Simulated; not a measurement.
A generated cell, not matched to a known phase here, of Mg3SeS2: Immm (No. 71), oI12; a = 3.7608 Å, b = 5.3307 Å, c = 11.2986 Å, α = 90.00°, β = 90.00°, γ = 90.00°; S 4i (0.000, 0.000, 0.334); Se 2a (0.000, 0.000, 0.000); Mg 4j (0.500, 0.000, 0.175); Mg 2d (0.000, 0.500, 0.000). Computed with PBE (plane waves to 420 eV, PAW, scalar-relativistic). Element references, the lowest calculated here: S (Fddd), Mg (P6₃/mmc), Se (P3₁21).

Total energies (eV/atom, σ → 0; comparable only within this code, potentials and settings):

| phase | E (eV/atom) |
|---|---|
| Mg3SeS2 (Immm) | -2175.466 |
| S (Fddd) | -902.059 |
| Mg (P6₃/mmc) | -1923.804 |
| Se (P3₁21) | -5469.079 |
| MgS (Fm-3m) | -1414.374 |

**Question.** What is the formation energy of this Immm form of Mg3SeS2 from the elements?

**Answer.** E_f = -2175.466 − [3 × (-1923.804) + 1 × (-5469.079) + 2 × (-902.059)] / 6 = -1.36 eV/atom (-8.2 eV per formula unit).

A lower structure of this composition may exist.

Static energies, no anion corrections, no zero-point energy. Values are rounded to 0.01 eV/atom. Not shown to be the ambient phase of their composition (a lower form may be missing, and a cell relaxed within its start's symmetry can be a saddle point): Mg3SeS2 (Immm). The compounds carry no spin polarisation.
